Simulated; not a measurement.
A relaxation computed with an electronic-structure code, from input to last step.

```yaml
crystal:
  lattice:
    - [0.0, 3.1294602383, 3.1294602383]
    - [3.1294602383, 0.0, 3.1294602383]
    - [3.1294602383, 3.1294602383, 0.0]
  atoms:
    - { symbol: Ni, position: [0.0, 0.0, 0.0], spin: 0.43 }
    - { symbol: Pt, position: [0.5, 0.5, 0.5] }
    - { symbol: Pt, position: [0.25, 0.25, 0.25] }
    - { symbol: Pt, position: [0.75, 0.75, 0.75] }
basis:
  ecutwfc: 420
kpoints:
  mp_grid: { grid: [6, 6, 6] }
hamiltonian:
  xc: pbe
scf:
  occupations: { method: gaussian, width: 0.1 }
  lower_state_search: "off"
output:
  forces: true
  stress: true
  eigenvalues: true
  populations: true
magnetization:
  spin_polarized: true
relax:
  adjacent_minimum: "off"
  f_tol: 0.04
  max_steps: 70
  cell: { stress_tol: 0.4 }
```

```bash
dft run input.yaml --threads 1 --pin off --max-ram 2560MiB --backend cpu --events-out ev --progress --plain --runs-dir out
```

Theory: DFT PBE, scalar-relativistic, plane waves, PAW.

Of 5 frames 5 are shown, positions in Å and forces in eV/Å; the SCF threshold varies from step to step. Steps run on the plane waves of an earlier cell, with a Pulay correction in the pressure. The basis is chosen afresh for the last frame, the zero of the energies, and at times for earlier ones too; energy and pressure step there, also at an unchanged geometry. The mark taken_back stands on steps that the optimiser undid.

```xyz
4
Lattice="0.0000 3.1295 3.1295 3.1295 0.0000 3.1295 3.1295 3.1295 0.0000" Properties=species:S:1:pos:R:3:forces:R:3 pbc="T T T" step=1 free_energy_over_end_meV_per_atom=12.71 pressure_GPa=-7.22
Ni    0.0000    0.0000    0.0000    0.0000    0.0000    0.0000
Pt    3.1295    3.1295    3.1295    0.0000    0.0000    0.0000
Pt    1.5647    1.5647    1.5647    0.0000    0.0000    0.0000
Pt    4.6942    4.6942    4.6942    0.0000    0.0000    0.0000
4
Lattice="0.0000 3.0455 3.0455 3.0455 0.0000 3.0455 3.0455 3.0455 0.0000" Properties=species:S:1:pos:R:3:forces:R:3 pbc="T T T" step=2 free_energy_over_end_meV_per_atom=21.41 pressure_GPa=11.31 taken_back
Ni    0.0000    0.0000    0.0000    0.0000    0.0000    0.0000
Pt    3.0455    3.0455    3.0455    0.0000    0.0000    0.0000
Pt    1.5228    1.5228    1.5228    0.0000    0.0000    0.0000
Pt    4.5683    4.5683    4.5683    0.0000    0.0000    0.0000
4
Lattice="0.0000 3.0957 3.0957 3.0957 0.0000 3.0957 3.0957 3.0957 0.0000" Properties=species:S:1:pos:R:3:forces:R:3 pbc="T T T" step=3 free_energy_over_end_meV_per_atom=-0.08 pressure_GPa=-0.88
Ni    0.0000    0.0000    0.0000    0.0000    0.0000    0.0000
Pt    3.0957    3.0957    3.0957    0.0000    0.0000    0.0000
Pt    1.5478    1.5478    1.5478    0.0000    0.0000    0.0000
Pt    4.6435    4.6435    4.6435    0.0000    0.0000    0.0000
4
Lattice="0.0000 3.0911 3.0911 3.0911 0.0000 3.0911 3.0911 3.0911 0.0000" Properties=species:S:1:pos:R:3:forces:R:3 pbc="T T T" step=4 free_energy_over_end_meV_per_atom=-0.27 pressure_GPa=0.11
Ni    0.0000    0.0000    0.0000    0.0000    0.0000    0.0000
Pt    3.0911    3.0911    3.0911    0.0000    0.0000    0.0000
Pt    1.5455    1.5455    1.5455    0.0000    0.0000    0.0000
Pt    4.6366    4.6366    4.6366    0.0000    0.0000    0.0000
4
Lattice="0.0000 3.0911 3.0911 3.0911 0.0000 3.0911 3.0911 3.0911 0.0000" Properties=species:S:1:pos:R:3:forces:R:3 pbc="T T T" step=5 free_energy_over_end_meV_per_atom=0.00 pressure_GPa=0.13
Ni    0.0000    0.0000    0.0000    0.0000    0.0000    0.0000
Pt    3.0911    3.0911    3.0911    0.0000    0.0000    0.0000
Pt    1.5455    1.5455    1.5455    0.0000    0.0000    0.0000
Pt    4.6366    4.6366    4.6366    0.0000    0.0000    0.0000
```

The start puts this composition into another compound's structure type, which needn't suit it. At the end the space group is Fm-3m (tolerance 0.05 Å).

The run took 24 s on 1 thread of Intel(R) Xeon(R) 6975P-C (Granite Rapids), with other jobs on the host, peak memory 0.43 GiB.

The k mesh is coarse. Spin-orbit coupling is left out, which matters for the bands of heavy elements.